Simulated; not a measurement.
## Band table of YZn$_{5}$

```yaml
crystal:
  lattice:
    - [5.18500, 0.00000, 0.00000]
    - [-2.59250, 4.49034, 0.00000]
    - [0.00000, 0.00000, 4.38200]
  atoms:
    - { symbol: Y, position: [0.00000, 0.00000, 0.00000] }
    - { symbol: Zn, position: [0.50000, 0.00000, 0.50000] }
    - { symbol: Zn, position: [0.50000, 0.50000, 0.50000] }
    - { symbol: Zn, position: [0.00000, 0.50000, 0.50000] }
    - { symbol: Zn, position: [0.33333, 0.66667, 0.00000] }
    - { symbol: Zn, position: [0.66667, 0.33333, 0.00000] }
```

Atoms are numbered in the order listed.

The cell comes from COD entry 1527720, which wasn't checked; take it as a given geometry.

Spin polarisation is left out, and whether a magnetic state lies lower isn't shown here.

All numbers below come from an electronic-structure code, DFT, PBE, all-electron LAPW, scalar-relativistic.

Settings: a Γ-centred 6×6×6 k mesh, Fermi–Dirac smearing of 0.05 eV, basis error target 1 meV/atom, no spin polarisation.

Path points, in fractions of the reciprocal vectors: Γ (0.000, 0.000, 0.000), M (0.500, 0.000, 0.000), K (0.333, 0.333, 0.000), A (0.000, 0.000, 0.500), L (0.500, 0.000, 0.500), H (0.333, 0.333, 0.500). Levels in eV from the Fermi level; bands 34 to 76, counted from the lowest band of the run. The gap is zero.

```
# k(1/Å) point b34 b35 b36 b37 b38 b39 b40 b41 b42 b43 b44 b45 b46 b47 b48 b49 b50 b51 b52 b53 b54 b55 b56 b57 b58 b59 b60 b61 b62 b63 b64 b65 b66 b67 b68 b69 b70 b71 b72 b73 b74 b75 b76
0.000 Γ -9.79 -8.26 -7.88 -7.87 -7.87 -7.84 -7.84 -7.68 -7.68 -7.56 -7.55 -7.55 -7.53 -7.40 -7.40 -7.33 -7.12 -7.12 -6.98 -6.98 -6.98 -6.91 -6.91 -6.71 -6.71 -6.53 -3.21 -2.43 -2.43 -1.79 -1.11 -0.15 -0.15 2.34 2.34 2.66 4.08 4.08 5.16 5.63 5.69 5.69 6.60
0.087 - -9.77 -8.25 -7.88 -7.87 -7.87 -7.84 -7.84 -7.69 -7.68 -7.56 -7.55 -7.55 -7.54 -7.40 -7.39 -7.32 -7.12 -7.12 -6.99 -6.98 -6.98 -6.92 -6.91 -6.72 -6.71 -6.54 -3.57 -2.45 -2.07 -1.77 -1.12 -0.21 -0.11 2.32 2.36 2.76 3.96 4.12 5.00 5.34 5.75 6.31 6.41
0.175 - -9.69 -8.22 -7.88 -7.86 -7.86 -7.84 -7.82 -7.71 -7.68 -7.56 -7.56 -7.54 -7.54 -7.39 -7.38 -7.31 -7.12 -7.12 -6.99 -6.99 -6.99 -6.93 -6.92 -6.75 -6.71 -6.58 -4.12 -2.50 -1.71 -1.59 -1.11 -0.25 0.01 2.26 2.37 2.92 3.75 4.25 4.45 5.66 5.91 5.91 6.58
0.262 - -9.56 -8.16 -7.88 -7.85 -7.84 -7.83 -7.80 -7.75 -7.66 -7.59 -7.58 -7.53 -7.51 -7.38 -7.36 -7.29 -7.13 -7.11 -7.01 -6.99 -6.99 -6.96 -6.92 -6.81 -6.71 -6.64 -4.67 -2.57 -1.63 -1.60 -0.85 -0.02 0.18 2.17 2.32 2.96 3.53 4.08 4.46 5.63 6.06 6.12 6.16
0.350 - -9.39 -8.10 -7.88 -7.83 -7.83 -7.80 -7.80 -7.79 -7.63 -7.63 -7.60 -7.53 -7.47 -7.36 -7.34 -7.26 -7.13 -7.11 -7.03 -7.00 -7.00 -6.98 -6.92 -6.87 -6.71 -6.71 -5.19 -2.64 -1.85 -1.51 -0.60 0.38 0.55 2.07 2.15 2.85 3.21 3.97 4.72 5.59 5.87 6.35 6.46
0.437 - -9.19 -8.03 -7.89 -7.86 -7.84 -7.80 -7.79 -7.76 -7.66 -7.62 -7.57 -7.52 -7.40 -7.34 -7.31 -7.23 -7.13 -7.10 -7.07 -7.01 -7.01 -7.01 -6.94 -6.92 -6.80 -6.71 -5.67 -2.70 -2.11 -1.38 -0.37 0.58 1.17 1.88 1.99 2.58 3.03 4.07 4.85 5.41 6.29 6.51 6.77
0.525 - -8.99 -7.99 -7.91 -7.89 -7.85 -7.79 -7.77 -7.73 -7.68 -7.65 -7.51 -7.50 -7.34 -7.28 -7.28 -7.21 -7.12 -7.09 -7.09 -7.04 -7.03 -7.02 -7.00 -6.92 -6.89 -6.71 -6.11 -2.75 -2.32 -1.25 -0.12 0.76 1.50 1.60 1.92 2.29 3.29 4.29 4.61 5.75 6.20 7.06 7.06
0.612 - -8.83 -8.04 -7.90 -7.89 -7.86 -7.79 -7.75 -7.70 -7.69 -7.68 -7.50 -7.45 -7.31 -7.23 -7.23 -7.16 -7.12 -7.08 -7.07 -7.06 -7.06 -7.03 -7.02 -6.96 -6.92 -6.71 -6.49 -2.77 -2.46 -1.15 0.12 0.89 1.36 1.40 1.87 2.21 3.94 4.39 4.49 5.67 6.25 7.27 7.31
0.700 M -8.76 -8.07 -7.89 -7.89 -7.87 -7.79 -7.72 -7.70 -7.69 -7.69 -7.49 -7.43 -7.28 -7.25 -7.20 -7.13 -7.10 -7.10 -7.09 -7.08 -7.08 -7.03 -6.98 -6.93 -6.84 -6.77 -6.71 -2.78 -2.50 -1.11 0.25 0.94 1.22 1.32 1.86 2.20 4.31 4.58 4.61 5.02 6.60 7.20 7.20
0.750 - -8.75 -8.08 -7.89 -7.89 -7.87 -7.79 -7.73 -7.71 -7.69 -7.68 -7.49 -7.42 -7.28 -7.25 -7.20 -7.13 -7.11 -7.11 -7.09 -7.08 -7.08 -7.03 -6.98 -6.93 -6.84 -6.75 -6.71 -3.06 -2.22 -1.10 0.26 0.91 1.20 1.24 2.00 2.17 4.28 4.58 4.62 5.10 6.30 6.85 7.28
0.801 - -8.73 -8.09 -7.89 -7.88 -7.87 -7.80 -7.73 -7.72 -7.68 -7.67 -7.48 -7.42 -7.27 -7.26 -7.19 -7.13 -7.13 -7.12 -7.10 -7.08 -7.07 -7.03 -6.99 -6.94 -6.82 -6.71 -6.70 -3.42 -1.83 -1.06 0.30 0.84 0.97 1.30 2.08 2.27 4.23 4.56 4.64 5.30 5.84 6.45 7.18
0.851 - -8.70 -8.11 -7.89 -7.88 -7.87 -7.81 -7.74 -7.73 -7.68 -7.66 -7.46 -7.41 -7.26 -7.26 -7.19 -7.15 -7.14 -7.12 -7.10 -7.08 -7.07 -7.03 -7.01 -6.95 -6.80 -6.71 -6.64 -3.77 -1.44 -1.00 0.34 0.72 0.75 1.37 1.97 2.57 4.19 4.52 4.67 5.36 5.60 6.07 7.07
0.902 - -8.65 -8.14 -7.89 -7.88 -7.86 -7.82 -7.75 -7.75 -7.67 -7.66 -7.44 -7.39 -7.27 -7.24 -7.18 -7.18 -7.17 -7.12 -7.10 -7.08 -7.06 -7.02 -7.02 -6.96 -6.76 -6.71 -6.58 -4.09 -1.07 -0.91 0.39 0.49 0.65 1.44 1.86 2.90 4.17 4.47 4.68 4.96 5.70 5.87 6.98
0.952 - -8.60 -8.19 -7.89 -7.88 -7.85 -7.82 -7.76 -7.76 -7.66 -7.65 -7.41 -7.38 -7.27 -7.23 -7.20 -7.20 -7.18 -7.12 -7.10 -7.09 -7.06 -7.04 -7.03 -6.97 -6.72 -6.71 -6.52 -4.37 -0.80 -0.73 0.26 0.41 0.54 1.52 1.79 3.24 4.17 4.41 4.59 4.66 5.35 6.15 6.95
1.003 - -8.53 -8.24 -7.89 -7.88 -7.83 -7.83 -7.77 -7.77 -7.66 -7.64 -7.38 -7.36 -7.26 -7.25 -7.24 -7.21 -7.17 -7.11 -7.11 -7.09 -7.06 -7.05 -7.03 -6.98 -6.71 -6.67 -6.48 -4.58 -0.67 -0.41 0.05 0.37 0.44 1.59 1.76 3.59 4.17 4.33 4.35 4.60 5.02 6.36 6.98
1.053 - -8.46 -8.31 -7.89 -7.88 -7.84 -7.81 -7.78 -7.78 -7.65 -7.64 -7.35 -7.33 -7.28 -7.27 -7.24 -7.21 -7.17 -7.11 -7.10 -7.09 -7.08 -7.04 -7.03 -6.98 -6.71 -6.61 -6.49 -4.72 -0.52 -0.16 -0.13 0.28 0.34 1.67 1.76 3.94 4.10 4.27 4.27 4.50 4.72 6.47 7.06
1.104 K -8.38 -8.38 -7.89 -7.89 -7.84 -7.79 -7.79 -7.79 -7.65 -7.64 -7.31 -7.31 -7.30 -7.30 -7.22 -7.22 -7.18 -7.11 -7.09 -7.09 -7.09 -7.04 -7.04 -6.98 -6.70 -6.54 -6.54 -4.76 -0.34 -0.34 0.03 0.24 0.24 1.73 1.73 4.06 4.20 4.20 4.36 4.36 4.53 6.50 7.11
1.205 - -8.56 -8.22 -7.90 -7.87 -7.83 -7.82 -7.81 -7.75 -7.65 -7.64 -7.38 -7.38 -7.27 -7.24 -7.23 -7.21 -7.14 -7.13 -7.11 -7.08 -7.07 -7.05 -7.03 -6.98 -6.75 -6.71 -6.36 -4.61 -0.68 -0.24 0.05 0.05 0.61 1.54 1.82 3.82 4.04 4.08 4.12 4.90 5.10 6.45 6.68
1.306 - -8.78 -8.06 -7.93 -7.85 -7.83 -7.83 -7.82 -7.70 -7.67 -7.66 -7.47 -7.44 -7.31 -7.24 -7.17 -7.17 -7.16 -7.09 -7.08 -7.07 -7.06 -7.03 -7.02 -7.01 -6.92 -6.71 -6.12 -4.25 -0.97 -0.56 -0.12 0.51 0.63 1.63 1.78 3.37 3.82 3.89 4.17 5.75 5.78 5.95 6.43
1.407 - -9.02 -7.98 -7.93 -7.85 -7.84 -7.84 -7.81 -7.71 -7.66 -7.66 -7.56 -7.48 -7.34 -7.28 -7.26 -7.20 -7.14 -7.10 -7.08 -7.04 -7.03 -7.02 -6.98 -6.93 -6.90 -6.71 -5.80 -3.79 -1.21 -0.84 -0.30 0.31 1.00 1.53 2.09 3.01 3.63 3.79 4.21 5.50 6.01 6.30 7.19
1.508 - -9.27 -8.05 -7.86 -7.85 -7.84 -7.83 -7.80 -7.76 -7.64 -7.63 -7.62 -7.51 -7.40 -7.36 -7.31 -7.24 -7.13 -7.10 -7.05 -7.01 -7.01 -7.00 -6.93 -6.91 -6.77 -6.71 -5.38 -3.31 -1.41 -1.05 -0.52 -0.02 1.05 1.49 2.60 2.73 3.51 3.78 4.28 5.45 5.81 6.45 7.83
1.608 - -9.48 -8.13 -7.87 -7.86 -7.83 -7.81 -7.80 -7.76 -7.67 -7.60 -7.59 -7.53 -7.49 -7.38 -7.34 -7.28 -7.13 -7.11 -7.02 -7.00 -7.00 -6.97 -6.92 -6.83 -6.71 -6.67 -4.87 -2.88 -1.57 -1.16 -0.83 -0.24 0.51 1.91 2.54 2.93 3.53 3.93 4.38 5.55 5.65 6.26 7.10
1.709 - -9.65 -8.20 -7.87 -7.87 -7.84 -7.84 -7.81 -7.72 -7.68 -7.57 -7.57 -7.54 -7.53 -7.39 -7.37 -7.30 -7.12 -7.12 -7.00 -6.99 -6.99 -6.94 -6.92 -6.77 -6.71 -6.59 -4.28 -2.59 -1.69 -1.34 -1.16 -0.31 0.11 2.18 2.42 2.97 3.68 4.30 4.30 5.69 5.74 5.98 6.75
1.810 - -9.76 -8.25 -7.88 -7.87 -7.87 -7.84 -7.84 -7.69 -7.68 -7.56 -7.55 -7.55 -7.54 -7.40 -7.39 -7.32 -7.12 -7.12 -6.99 -6.99 -6.98 -6.92 -6.91 -6.72 -6.71 -6.55 -3.65 -2.46 -1.98 -1.76 -1.13 -0.23 -0.09 2.31 2.36 2.79 3.92 4.13 4.90 5.39 5.77 6.23 6.53
1.911 Γ -9.79 -8.26 -7.88 -7.87 -7.87 -7.84 -7.84 -7.68 -7.68 -7.56 -7.55 -7.55 -7.53 -7.40 -7.40 -7.33 -7.12 -7.12 -6.98 -6.98 -6.98 -6.91 -6.91 -6.71 -6.71 -6.53 -3.21 -2.43 -2.43 -1.79 -1.11 -0.15 -0.15 2.34 2.34 2.66 4.08 4.08 5.16 5.63 5.69 5.69 6.60
2.001 - -9.76 -8.25 -7.93 -7.87 -7.87 -7.84 -7.84 -7.71 -7.71 -7.56 -7.53 -7.53 -7.48 -7.40 -7.40 -7.33 -7.12 -7.12 -6.98 -6.97 -6.97 -6.91 -6.91 -6.72 -6.72 -6.53 -3.19 -2.42 -2.42 -2.34 -0.60 -0.18 -0.18 2.39 2.39 2.80 3.86 3.86 4.42 5.78 5.78 6.42 6.60
2.091 - -9.67 -8.23 -8.02 -7.85 -7.85 -7.84 -7.84 -7.76 -7.76 -7.55 -7.49 -7.49 -7.42 -7.42 -7.37 -7.35 -7.10 -7.10 -6.98 -6.95 -6.95 -6.90 -6.90 -6.75 -6.75 -6.53 -3.13 -3.12 -2.37 -2.37 -0.26 -0.26 0.09 2.53 2.53 3.19 3.38 3.38 3.56 5.92 5.92 6.59 7.22
2.180 - -9.53 -8.18 -8.12 -7.88 -7.88 -7.81 -7.81 -7.78 -7.78 -7.54 -7.46 -7.46 -7.44 -7.44 -7.37 -7.24 -7.08 -7.08 -6.98 -6.93 -6.93 -6.87 -6.87 -6.80 -6.80 -6.53 -3.92 -3.00 -2.30 -2.30 -0.37 -0.37 0.71 2.74 2.74 2.74 2.82 2.82 3.81 6.02 6.02 6.58 7.10
2.270 - -9.33 -8.21 -8.12 -7.94 -7.94 -7.76 -7.76 -7.76 -7.76 -7.53 -7.46 -7.46 -7.46 -7.46 -7.40 -7.13 -7.07 -7.07 -6.98 -6.92 -6.92 -6.85 -6.85 -6.81 -6.81 -6.53 -4.67 -2.85 -2.21 -2.21 -0.48 -0.48 1.28 2.00 2.27 2.27 3.00 3.00 4.56 6.08 6.08 6.57 6.92
2.360 - -9.11 -8.29 -8.02 -7.98 -7.98 -7.74 -7.74 -7.71 -7.71 -7.53 -7.47 -7.47 -7.46 -7.46 -7.42 -7.09 -7.09 -7.03 -6.98 -6.92 -6.92 -6.88 -6.88 -6.75 -6.75 -6.53 -5.38 -2.65 -2.09 -2.09 -0.59 -0.59 1.35 1.77 1.77 1.84 3.27 3.27 5.14 6.12 6.12 6.69 6.69
2.449 - -8.90 -8.34 -8.02 -8.02 -7.89 -7.71 -7.71 -7.67 -7.67 -7.52 -7.48 -7.48 -7.45 -7.45 -7.43 -7.14 -7.14 -6.99 -6.95 -6.92 -6.92 -6.89 -6.89 -6.70 -6.70 -6.53 -6.02 -2.45 -1.98 -1.98 -0.67 -0.67 0.82 1.37 1.37 2.41 3.52 3.52 5.10 6.14 6.14 6.45 6.45
2.539 - -8.75 -8.37 -8.04 -8.04 -7.76 -7.69 -7.69 -7.65 -7.65 -7.50 -7.49 -7.49 -7.42 -7.42 -7.35 -7.21 -7.21 -6.99 -6.92 -6.92 -6.91 -6.89 -6.89 -6.66 -6.66 -6.58 -6.53 -2.28 -1.89 -1.89 -0.73 -0.73 0.45 1.11 1.11 2.95 3.71 3.71 4.69 6.15 6.15 6.26 6.26
2.628 A -8.69 -8.39 -8.05 -8.05 -7.71 -7.69 -7.69 -7.64 -7.64 -7.50 -7.50 -7.49 -7.39 -7.39 -7.25 -7.25 -7.14 -6.99 -6.96 -6.92 -6.92 -6.89 -6.89 -6.89 -6.65 -6.65 -6.53 -2.21 -1.86 -1.86 -0.75 -0.75 0.31 1.02 1.02 3.25 3.79 3.79 4.40 6.16 6.16 6.19 6.19
2.716 - -8.67 -8.38 -8.05 -8.05 -7.69 -7.69 -7.68 -7.65 -7.64 -7.49 -7.49 -7.49 -7.40 -7.39 -7.28 -7.25 -7.15 -6.99 -6.94 -6.93 -6.92 -6.90 -6.89 -6.84 -6.66 -6.65 -6.54 -2.34 -2.00 -1.83 -0.82 -0.81 0.50 1.13 1.28 3.24 3.54 3.67 4.33 6.19 6.26 6.27 6.28
2.803 - -8.62 -8.37 -8.04 -8.04 -7.69 -7.68 -7.68 -7.65 -7.64 -7.49 -7.48 -7.48 -7.40 -7.38 -7.34 -7.25 -7.16 -7.00 -6.96 -6.92 -6.90 -6.90 -6.88 -6.71 -6.68 -6.66 -6.57 -2.69 -2.33 -1.76 -0.95 -0.91 0.98 1.44 1.90 2.93 3.31 3.38 4.14 6.19 6.39 6.53 6.54
2.891 - -8.54 -8.34 -8.03 -8.02 -7.71 -7.70 -7.66 -7.64 -7.63 -7.51 -7.48 -7.47 -7.38 -7.38 -7.37 -7.24 -7.18 -7.02 -7.01 -6.93 -6.92 -6.91 -6.78 -6.72 -6.70 -6.60 -6.52 -3.17 -2.72 -1.64 -1.12 -0.93 1.56 1.87 2.39 2.68 3.00 3.33 3.92 6.18 6.44 6.88 6.92
2.978 - -8.44 -8.31 -8.01 -8.00 -7.74 -7.71 -7.65 -7.64 -7.64 -7.54 -7.48 -7.45 -7.37 -7.35 -7.34 -7.23 -7.18 -7.07 -7.05 -6.94 -6.93 -6.91 -6.77 -6.76 -6.66 -6.62 -6.30 -3.68 -3.13 -1.48 -1.27 -0.89 1.56 2.37 2.56 2.59 3.37 3.43 3.79 6.15 6.47 7.32 7.34
3.066 - -8.34 -8.27 -7.99 -7.97 -7.78 -7.73 -7.70 -7.65 -7.61 -7.56 -7.47 -7.43 -7.34 -7.33 -7.29 -7.23 -7.17 -7.15 -7.08 -6.96 -6.94 -6.91 -6.85 -6.83 -6.62 -6.52 -6.02 -4.17 -3.55 -1.39 -1.30 -0.83 1.12 2.20 2.92 3.31 3.40 3.41 4.51 6.10 6.49 7.78 7.83
3.153 - -8.25 -8.22 -7.98 -7.92 -7.81 -7.76 -7.75 -7.65 -7.57 -7.56 -7.46 -7.41 -7.32 -7.29 -7.27 -7.22 -7.20 -7.15 -7.12 -6.99 -6.97 -6.92 -6.91 -6.90 -6.63 -6.37 -5.71 -4.59 -3.96 -1.49 -1.12 -0.77 0.77 1.85 3.23 3.44 3.46 4.10 5.43 6.01 6.50 8.21 8.32
3.241 - -8.19 -8.19 -7.97 -7.87 -7.84 -7.80 -7.76 -7.65 -7.55 -7.55 -7.45 -7.40 -7.35 -7.31 -7.24 -7.20 -7.15 -7.14 -7.11 -7.05 -7.01 -6.97 -6.93 -6.91 -6.63 -6.23 -5.38 -4.90 -4.35 -1.54 -0.98 -0.73 0.55 1.61 3.12 3.46 3.91 4.78 5.88 6.34 6.53 8.14 8.56
3.328 L -8.18 -8.17 -7.97 -7.86 -7.85 -7.82 -7.76 -7.65 -7.54 -7.53 -7.45 -7.40 -7.39 -7.31 -7.20 -7.18 -7.18 -7.11 -7.09 -7.08 -7.03 -7.03 -6.94 -6.91 -6.63 -6.16 -5.18 -5.03 -4.57 -1.56 -0.92 -0.71 0.47 1.52 3.08 3.47 4.10 5.08 5.81 6.55 7.03 7.52 8.52
3.378 - -8.17 -8.17 -7.97 -7.86 -7.85 -7.82 -7.75 -7.65 -7.56 -7.51 -7.47 -7.40 -7.37 -7.31 -7.20 -7.18 -7.18 -7.11 -7.09 -7.07 -7.03 -7.03 -6.93 -6.92 -6.63 -6.15 -5.17 -5.03 -4.56 -1.65 -1.01 -0.60 0.56 1.52 3.05 3.47 4.11 5.09 5.79 6.57 6.98 7.59 8.16
3.429 - -8.16 -8.15 -7.96 -7.87 -7.85 -7.82 -7.75 -7.66 -7.60 -7.50 -7.48 -7.42 -7.34 -7.30 -7.22 -7.18 -7.17 -7.12 -7.09 -7.05 -7.03 -7.01 -6.93 -6.93 -6.64 -6.12 -5.14 -5.06 -4.54 -1.83 -1.23 -0.35 0.77 1.52 2.95 3.47 4.15 5.14 5.76 6.63 6.84 7.72 7.77
3.479 - -8.15 -8.12 -7.96 -7.89 -7.85 -7.82 -7.75 -7.66 -7.63 -7.53 -7.46 -7.46 -7.31 -7.30 -7.23 -7.17 -7.17 -7.14 -7.08 -7.03 -7.03 -6.99 -6.94 -6.93 -6.66 -6.08 -5.10 -5.09 -4.52 -2.03 -1.50 -0.03 1.01 1.51 2.79 3.47 4.20 5.21 5.72 6.65 6.72 7.32 8.05
3.530 - -8.14 -8.08 -7.96 -7.91 -7.85 -7.82 -7.74 -7.66 -7.66 -7.56 -7.50 -7.43 -7.29 -7.28 -7.25 -7.17 -7.16 -7.15 -7.08 -7.03 -7.01 -6.96 -6.96 -6.92 -6.69 -6.02 -5.17 -5.03 -4.49 -2.20 -1.76 0.30 1.24 1.51 2.58 3.48 4.28 5.33 5.68 6.41 6.84 6.98 8.39
3.580 - -8.12 -8.03 -7.95 -7.94 -7.86 -7.82 -7.73 -7.69 -7.66 -7.58 -7.54 -7.41 -7.29 -7.26 -7.26 -7.17 -7.16 -7.15 -7.07 -7.03 -6.99 -6.99 -6.93 -6.91 -6.72 -5.94 -5.25 -4.95 -4.47 -2.34 -2.00 0.63 1.42 1.52 2.35 3.48 4.39 5.48 5.66 6.16 6.71 6.96 8.78
3.631 - -8.09 -7.98 -7.97 -7.95 -7.87 -7.82 -7.72 -7.72 -7.66 -7.61 -7.59 -7.38 -7.28 -7.28 -7.24 -7.18 -7.15 -7.14 -7.06 -7.03 -7.01 -6.98 -6.91 -6.89 -6.76 -5.85 -5.36 -4.85 -4.48 -2.43 -2.19 0.96 1.53 1.54 2.09 3.49 4.53 5.64 5.65 5.92 6.55 7.04 8.88
3.681 - -8.06 -8.00 -7.94 -7.93 -7.88 -7.82 -7.74 -7.71 -7.65 -7.64 -7.62 -7.35 -7.30 -7.28 -7.23 -7.19 -7.14 -7.13 -7.05 -7.04 -7.03 -6.98 -6.88 -6.87 -6.80 -5.74 -5.48 -4.75 -4.53 -2.49 -2.31 1.27 1.55 1.60 1.82 3.49 4.66 5.63 5.71 5.78 6.56 7.00 8.60
3.732 H -8.03 -8.03 -7.94 -7.89 -7.89 -7.83 -7.75 -7.68 -7.68 -7.64 -7.64 -7.33 -7.33 -7.28 -7.23 -7.19 -7.13 -7.13 -7.05 -7.04 -7.04 -6.98 -6.86 -6.86 -6.84 -5.61 -5.61 -4.63 -4.63 -2.51 -2.35 1.55 1.55 1.58 1.58 3.49 4.73 5.62 5.62 5.81 6.78 6.78 8.51
3.833 - -8.10 -7.97 -7.96 -7.93 -7.90 -7.82 -7.73 -7.72 -7.66 -7.61 -7.57 -7.38 -7.29 -7.28 -7.24 -7.17 -7.17 -7.12 -7.06 -7.03 -7.02 -7.00 -6.93 -6.81 -6.80 -5.89 -5.30 -4.96 -4.36 -2.44 -2.22 1.02 1.43 1.70 2.03 3.48 4.45 5.60 5.80 5.94 6.03 7.62 8.63
3.934 - -8.17 -8.09 -7.95 -7.94 -7.88 -7.80 -7.72 -7.72 -7.66 -7.58 -7.44 -7.43 -7.29 -7.28 -7.28 -7.20 -7.13 -7.10 -7.09 -7.07 -7.01 -6.99 -6.95 -6.76 -6.76 -6.15 -5.37 -4.93 -4.04 -2.29 -1.95 0.52 1.24 1.88 2.39 3.46 3.99 4.93 5.49 5.84 6.82 7.42 8.70
4.035 - -8.23 -8.22 -7.97 -7.96 -7.81 -7.75 -7.71 -7.69 -7.66 -7.55 -7.49 -7.36 -7.34 -7.31 -7.22 -7.21 -7.21 -7.17 -7.05 -6.98 -6.98 -6.96 -6.94 -6.73 -6.71 -6.38 -5.77 -4.47 -3.69 -2.05 -1.69 0.07 1.22 2.12 2.56 3.43 3.62 3.93 5.06 5.93 6.58 7.55 8.49
4.136 - -8.37 -8.28 -8.00 -7.98 -7.76 -7.70 -7.68 -7.67 -7.66 -7.53 -7.52 -7.39 -7.36 -7.35 -7.29 -7.23 -7.19 -7.12 -7.04 -6.95 -6.94 -6.93 -6.87 -6.70 -6.67 -6.57 -6.13 -3.96 -3.30 -1.77 -1.59 -0.31 1.48 2.36 2.38 3.05 3.39 3.59 4.16 6.06 6.28 7.48 7.98
4.237 - -8.50 -8.33 -8.02 -8.01 -7.72 -7.70 -7.66 -7.65 -7.62 -7.52 -7.51 -7.44 -7.39 -7.37 -7.36 -7.24 -7.18 -7.03 -7.02 -6.93 -6.93 -6.92 -6.77 -6.73 -6.68 -6.63 -6.42 -3.39 -2.88 -1.63 -1.46 -0.60 1.93 1.97 2.02 2.95 3.13 3.35 3.80 6.18 6.21 7.04 7.38
4.338 - -8.60 -8.36 -8.04 -8.03 -7.69 -7.69 -7.67 -7.64 -7.64 -7.50 -7.49 -7.47 -7.40 -7.38 -7.36 -7.24 -7.17 -7.00 -6.97 -6.92 -6.91 -6.90 -6.85 -6.70 -6.66 -6.65 -6.58 -2.83 -2.44 -1.74 -1.14 -0.78 1.17 1.52 2.15 2.72 3.31 3.31 4.07 6.19 6.27 6.62 6.80
4.439 - -8.67 -8.38 -8.05 -8.05 -7.69 -7.69 -7.68 -7.65 -7.64 -7.49 -7.49 -7.49 -7.40 -7.39 -7.29 -7.25 -7.15 -6.99 -6.93 -6.93 -6.92 -6.90 -6.89 -6.82 -6.66 -6.65 -6.54 -2.38 -2.04 -1.82 -0.87 -0.80 0.56 1.16 1.36 3.23 3.47 3.64 4.30 6.19 6.25 6.31 6.34
4.540 A -8.69 -8.39 -8.05 -8.05 -7.71 -7.69 -7.69 -7.64 -7.64 -7.50 -7.50 -7.49 -7.39 -7.39 -7.25 -7.25 -7.14 -6.99 -6.96 -6.92 -6.92 -6.89 -6.89 -6.89 -6.65 -6.65 -6.53 -2.21 -1.86 -1.86 -0.75 -0.75 0.31 1.02 1.02 3.25 3.79 3.79 4.40 6.16 6.16 6.19 6.19
```

Cost: the run behind this (6 atoms in its input) took 63 s of wall time on 2 threads (processor not recorded). The program was a development build.
